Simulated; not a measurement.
# GaBSb2 and its competing phases

The calculation used DFT PBE, scalar-relativistic, plane waves, PAW. Settings: cutoff 420 eV, Γ-centred meshes spaced at most about 0.3 Å⁻¹, and about 0.25 Å⁻¹ or finer for metals (2π included), Gaussian smearing. No spin polarisation.

The zero of energy is the elements' standard structures at the same level; no fitted shifts are applied.

All energies are static (0 K, no zero-point motion). These runs have no spin–orbit coupling, which can matter for Sb.

The competitors are the elements and 2 reference phases of this chemical system (from databases or known types: GaSb, GaSb3), relaxed at the same level; other known phases may be missing.

The candidate was reached from: Ga and B ordered on wurtzite sites.

```xyz
4
Lattice="4.0245 0.0000 0.0000 -2.0123 3.4853 0.0000 0.0000 0.0000 6.7800" Properties=species:S:1:pos:R:3 pbc="T T T"
Ga    0.0000    0.0000    3.4290
B     2.0123    1.1618    0.0155
Sb    0.0000    0.0000    6.0932
Sb    2.0123    1.1618    2.3259
```

Task: Is it stable, and against what?

Result: Not stable. Its formation energy is 0.292 eV/atom. The lowest competing mixture at this composition is this:

```tsv
phase	space group	source	share of atoms	ΔE_f (eV/atom)
B	-	element	0.2500	0.000
Sb	-	element	0.2500	-0.0015
GaSb	F-43m (No. 216)	Materials Project	0.5000	-0.166
```

The lowest database cell of Sb (-0.0015) lies slightly below the reference, hence the non-zero entry.

The mixture lies at -0.083 eV/atom, and the candidate lies 0.38 eV/atom above it. The candidate matches no cell in the subsets of the Crystallography Open Database and the Materials Project at hand. A phase this far over the hull is unlikely to be made.
